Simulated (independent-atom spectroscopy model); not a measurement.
Electron backscattering and penetration of ZrNi

Material: ZrNi, density 7.477 g/cm³ (from a cell in the Crystallography Open Database). Monte Carlo simulation with 6000 electron tracks, free-atom Dirac elastic cross sections and the Joy-Luo stopping power; no straggling, secondaries or channelling.

Beam tilt 60° from the normal.

```tsv
beam (keV)	backscatter coefficient	mean exit energy / beam energy	depth holding 99 % of tracks (nm)	median deposition depth (nm)	radius holding 90 % of exits (nm)
3	0.52	0.75	54	13	34
5	0.51	0.77	120	30	71
15	0.53	0.79	710	180	410
```

Run: 0.46 s of CPU time on 1 thread of Intel(R) Xeon(R) Processor @ 2.60GHz (shared host), peak memory 0.87 GiB.
